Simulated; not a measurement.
# AcAs, relaxed from a CuPt-type start to space group Fm-3m (read at 0.02 Å)

Computed with an electronic-structure code (plane waves, PAW, 600 eV cutoff): r²SCAN, scalar-relativistic, no spin polarisation, Γ-centred 10×10×10 mesh, 0.05 eV Gaussian smearing. The datasets are the program's generated set soft_2.

```
CELL_PARAMETERS angstrom
2.27668 1.31444 3.72029
-2.27668 1.31444 3.72029
0.00000 -2.62889 3.72029
ATOMIC_POSITIONS crystal
Ac 0.50000 0.50000 0.50000
As 0.00000 0.00000 0.00000
```

The structure was built from a prototype; whether the compound forms in it isn't claimed.

The cell above was scaled in volume, and shape and atoms were relaxed at each volume within its symmetry. Energies are counted from the cell above.

| V (Å³/atom) | ΔE (meV/atom) | P (GPa) | gap on the mesh (eV) |
| --- | --- | --- | --- |
| 32.06 | 11.9 | 2.9 | 0.27 |
| 32.73 | 3.0 | 1.4 | 0.31 |
| 33.40 | 0.0 | 0.0 | 0.34 |
| 34.07 | 2.4 | -1.2 | 0.38 |
| 34.74 | 9.6 | -2.3 | 0.41 |
| 35.74 | 28.4 | -3.7 | 0.45 |

Q: What do the points give for the equilibrium volume, the bulk modulus and its pressure derivative (third-order Birch–Murnaghan)?

A: V0 = 33.42 Å³/atom, B0 = 64 GPa, B0′ = 4.2.

B0·V0 = 63.8 GPa × 33.42 Å³ = 13.32 eV/atom sets the scale: near the minimum ΔE ≈ ½ B0 V0 x², with x = V/V0 − 1, and a pressure of 0.6 GPa squeezes the volume by about 1 %. At the ends of the curve: x = −4.1 % predicts 11.0 meV/atom and the run gives 11.9; x = +6.9 % predicts 31.9 meV/atom and the run gives 28.4. Compression costs more and expansion less than the parabola says, since the crystal stiffens as it shrinks; B0′ measures that.

For elements this heavy, spin–orbit coupling would shift levels and gaps; it isn't included here.

Wall-clock times with 2 atoms in the input, where recorded: r2SCAN fixed-volume relaxation (5 runs), 41 to 46 s each; r2SCAN single point, 58 s. They ran on 2 threads (processor not recorded). Each time covers all that its run computed. The program was a development build.
